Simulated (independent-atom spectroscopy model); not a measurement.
**X-ray reflectivity of AlN / Sn / SnO₂ / SrTiO₃**

Calculated: specular X-ray reflectivity by Parratt recursion with Névot-Croce roughness and Henke factors; no beam divergence or background; θ is the grazing angle of incidence, not 2θ. Photon energy 8047.8 eV; layers from the top.

```
 layer  density (g/cm³)  thickness (nm)  roughness of its top (nm)
   AlN             3.05             4.1                       0.22
    Sn             6.86            2.23                       0.58
  SnO₂             6.68            28.5                       0.35
SrTiO₃             5.12       substrate                       0.64
```

(θ (°), log₁₀ R): (0.080, -0.01), (0.110, -0.01), (0.140, -0.02), (0.170, -0.02), (0.200, -0.03), (0.230, -0.04), (0.260, -0.06), (0.290, -0.09), (0.320, -0.15), (0.350, -0.36), (0.380, -0.98), (0.410, -1.20), (0.440, -1.87), (0.470, -1.94), (0.500, -2.17), (0.530, -3.18), (0.560, -3.13), (0.590, -3.15), (0.620, -3.85), (0.650, -3.51), (0.680, -3.73), (0.710, -4.23), (0.740, -3.25), (0.770, -3.07), (0.800, -3.33), (0.830, -3.44), (0.860, -3.10), (0.890, -3.02), (0.920, -3.21), (0.950, -3.34), (0.980, -3.16), (1.010, -3.10), (1.040, -3.26), (1.070, -3.43), (1.100, -3.34), (1.130, -3.28), (1.160, -3.40), (1.190, -3.61), (1.220, -3.60), (1.250, -3.54), (1.280, -3.64), (1.310, -3.88), (1.340, -3.97), (1.370, -3.90), (1.400, -3.99), (1.430, -4.27), (1.460, -4.47), (1.490, -4.40), (1.520, -4.46), (1.550, -4.82), (1.580, -5.13), (1.610, -4.93), (1.640, -4.96), (1.670, -5.32), (1.700, -5.29), (1.730, -4.97), (1.760, -4.95), (1.790, -5.09), (1.820, -5.00), (1.850, -4.81)

The reflectivity stays below one half from 0.35° on. Away from its ends the grid shows 12 minima deeper than 0.02 in log₁₀ R, and log₁₀ R is -4.8 at 1.85°.
